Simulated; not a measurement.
CaSe:
```
CELL_PARAMETERS angstrom
      4.86878     0.00000     0.00000
     -2.43439     4.21649     0.00000
      0.00000     0.00000    33.00000
ATOMIC_POSITIONS crystal
  Ca 0.33333 0.66667 0.45954
  Se 0.66667 0.33333 0.45231
  Se 0.33333 0.66667 0.54769
  Ca 0.66667 0.33333 0.54046
```
Free-standing layer in the xy plane with vacuum along z and no interaction between images.

Relaxed with r²SCAN+D4.

All from the unnamed program at the r²SCAN+D4 level (PAW), unless another level is named. Give the HSE06 ionisation potential.

6.11 eV.

Predict the gap with spin–orbit coupling.

3.92 eV.

What about the HSE06 gap on the r²SCAN+D4 cell?

4.24 eV.

And the hole effective mass, along the Cartesian x and y, in the valley at k = (−0.135, 0.271, 0) in fractional coordinates, on a K–Γ line 59 % of the way from K?

8.7 along x, 4.3 along y (mₑ), from the band's curvature in these two directions. They are not the principal axes of this valley, and the equivalent valleys on other K–Γ lines can have other values along x and y.

Space group P-3m1. The layer was typed in or built on a layer type; whether it exists free-standing was not checked. The cell was relaxed with r²SCAN+D4 under the symmetry of its start; whether a distortion lowers the energy is not shown. Spin–orbit coupling is left out wherever it is not named.

Potentials: the later of the program's two PAW sets.
